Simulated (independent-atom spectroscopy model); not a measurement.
**X-ray reflectivity of SiO₂ / ZrO₂ / Rh / InP**

Model calculation of the specular X-ray reflectivity by Parratt recursion with Névot-Croce roughness and Henke factors; no beam divergence or background; θ is the grazing angle of incidence, not 2θ. Photon energy 8047.8 eV; layers from the top.

```
layer  density (g/cm³)  thickness (nm)  roughness of its top (nm)
 SiO₂             1.98            2.77                       0.48
 ZrO₂             5.31            16.1                        0.8
   Rh            12.03            7.48                       0.86
  InP             4.81       substrate                       0.38
```

```tsv
θ (°)	log₁₀ R
0.09	-0.01
0.13	-0.01
0.17	-0.02
0.21	-0.03
0.25	-0.04
0.29	-0.07
0.33	-0.16
0.37	-0.70
0.41	-0.39
0.45	-0.41
0.49	-0.73
0.53	-0.98
0.57	-1.04
0.61	-1.31
0.65	-1.89
0.69	-2.65
0.73	-3.18
0.77	-3.72
0.81	-2.99
0.85	-2.67
0.89	-2.54
0.93	-2.47
0.97	-2.50
1.01	-2.70
1.05	-2.95
1.09	-2.99
1.13	-3.01
1.17	-3.32
1.21	-4.26
1.25	-3.96
1.29	-3.60
1.33	-3.83
1.37	-4.32
1.41	-3.73
1.45	-3.48
1.49	-3.59
1.53	-4.02
1.57	-4.09
1.61	-3.82
1.65	-3.86
1.69	-4.27
1.73	-4.74
1.77	-4.35
1.81	-4.28
1.85	-4.61
1.89	-4.92
1.93	-4.55
1.97	-4.44
2.01	-4.65
2.05	-4.90
```

The reflectivity stays below one half from 0.37° on. Away from its ends the grid shows 7 minima deeper than 0.02 in log₁₀ R, and log₁₀ R is -4.9 at 2.05°.
